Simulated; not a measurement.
Crystals of one space group, with the same sites and like axis ratios (P6_3/mmc), relaxed and computed with LDA (plane waves, PAW).

```json
[
 {"crystal": "MoS2", "a (Å)": "3.122", "V (Å³/atom)": "16.99", "highest Γ mode, no LO–TO term (cm⁻¹)": "475", "gap (eV)": "0.71", "ΔH_f (eV/atom)": "-1.02"},
 {"crystal": "TaS2", "a (Å)": "3.270", "V (Å³/atom)": "18.49", "highest Γ mode, no LO–TO term (cm⁻¹)": "400", "gap (eV)": "none", "ΔH_f (eV/atom)": "-1.15"},
 {"crystal": "WS2", "a (Å)": "3.127", "V (Å³/atom)": "17.15", "highest Γ mode, no LO–TO term (cm⁻¹)": "441", "gap (eV)": "0.83", "ΔH_f (eV/atom)": "-0.96"},
 {"crystal": "WSe2", "a (Å)": "3.250", "V (Å³/atom)": "19.54", "highest Γ mode, no LO–TO term (cm⁻¹)": "310", "gap (eV)": "0.86", "ΔH_f (eV/atom)": "-0.61"}
]
```

Not the usual ambient phase: TaS2, P6_3/mmc (Ta on 2c, S on 4f). Weakly bound layers, chains or molecules computed without a dispersion correction, so cells and soft constants are ill determined: MoS2, P6_3/mmc (Mo on 2c, S on 4f); TaS2, P6_3/mmc (Ta on 2c, S on 4f); WS2, P6_3/mmc (W on 2c, S on 4f); WSe2, P6_3/mmc (W on 2c, Se on 4f). All cells were relaxed under the symmetry of their starts (and spin orders); stability against distortions was not tested throughout. Rows with no word on spin ran without spin polarisation. Spin–orbit coupling is left out wherever it is not named.

Potentials: the later of the program's two PAW sets.

Formation energies count from the lowest solids of the elements computed at the same level, not from gases.
